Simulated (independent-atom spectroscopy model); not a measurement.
Nb₂BS: microprobe k-ratios

Material: Nb₂BS, density 6.59 g/cm³ (from a DFT-relaxed cell). k-ratios are calculated against notional pure-element standards by Monte Carlo with 8000 tracks; absorption is included, secondary fluorescence is not, and H to Be give no line. Absorption of lines under 1 keV comes from tables that are poor there, so their k-ratios are uncertain by tens of per cent; lines near an edge of the matrix are ill-defined too.

Beam 10 keV at normal incidence, take-off angle 52.5°.

```csv
line,mass share (%),k-ratio,k / mass fraction,escaping fraction,mean depth (nm)
Nb Lα,81.3,0.774,0.95,0.94,120
B Kα,4.7,0.0305,0.65,0.28,150
S Kα,14.0,0.161,1.15,0.95,120
```

Run: 0.48 s of CPU time on 1 thread of Intel(R) Xeon(R) Processor @ 2.60GHz (shared host), peak memory 0.87 GiB. The time includes the standards where they had not yet been cached.
